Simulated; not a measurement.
## Is this SbAsN₂ stable against decomposition?

Computed with DFT PBE, scalar-relativistic, plane waves, PAW. Settings: cutoff 420 eV, Γ-centred meshes spaced at most about 0.3 Å⁻¹, and about 0.25 Å⁻¹ or finer for metals (2π included), Gaussian smearing. No spin polarisation.

The zero of energy is the elements' standard structures at the same level (N₂ as a molecule); no fitted shifts are applied.

These are static total energies at zero pressure. These runs have no spin–orbit coupling, which can matter for Sb. The reference form of As is held partly by dispersion forces, which this level lacks.

The competitors are the elements and 1 reference phase of this chemical system (from databases or known types: SbAs), relaxed at the same level; other known phases may be missing.

The candidate was reached from: random cell.

```
Sb As N
1.0
     3.01787    0.00000    0.00000
    -1.50894    2.61355    0.00000
     0.00000    0.00000    6.88609
Sb As N
1 1 2
Direct
  0.00000 0.00000 0.50000
  0.00000 0.00000 0.00000
  0.33333 0.66667 0.15352
  0.66667 0.33333 0.84648
```

**Question.** Where does it stand against these competitors?

**Answer.** Not stable. Its formation energy is 0.943 eV/atom. The lowest competing mixture at this composition is this:

```tsv
phase	space group	source	share of atoms	ΔE_f (eV/atom)
N₂ gas	-	element	0.5000	0.000
SbAs	R3m (No. 160)	Materials Project	0.5000	-0.010
```

The mixture lies at -0.005 eV/atom, and the candidate lies 0.95 eV/atom above it. The candidate matches no cell in the subsets of the Crystallography Open Database and the Materials Project at hand. Such a cell could exist only far from equilibrium. It holds Sb–Sb nets (shortest 3.02 Å).
